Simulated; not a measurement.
One stationary structure of Zr. Space group P6₃/mmc (No. 194), AFLOW prototype A_hP4_194_ac (A3', as in La). Level of theory: r2SCAN (plane waves to 500 eV, PAW, scalar-relativistic).

```xyz
4
Lattice="3.2423 0.0000 0.0000 -1.6211 2.8079 0.0000 0.0000 0.0000 10.3655" Properties=species:S:1:pos:R:3 pbc="T T T"
Zr     0.0000     0.0000     0.0000
Zr     0.0000     0.0000     5.1828
Zr     0.0000     1.8719     2.5914
Zr     1.6211     0.9360     7.7742
```

```json
{
  "volume_per_atom": "23.59 Å³",
  "band_gap": "zero (metallic)",
  "Density of states at the Fermi level": "about 1.4 states/eV/atom (0.05 eV Fermi–Dirac broadening, 16×16×5 k-mesh)",
  "shortest_distances": "Zr–Zr 3.20 Å",
  "k-mesh": "16×16×5"
}
```

No spin polarisation in the result.

The run could not lose the symmetry of its start; a randomly shaken copy of 8 atoms returns to this structure.

All atoms sit on sites fixed by symmetry, so only the cell could relax.

The relaxed structure here is a generated cell of Zr: the first start was made by placing the elements on the sites of a structure type, and the end was not matched to a known phase here, so it may be hypothetical. A known form of Zr has the same space group but another cell.
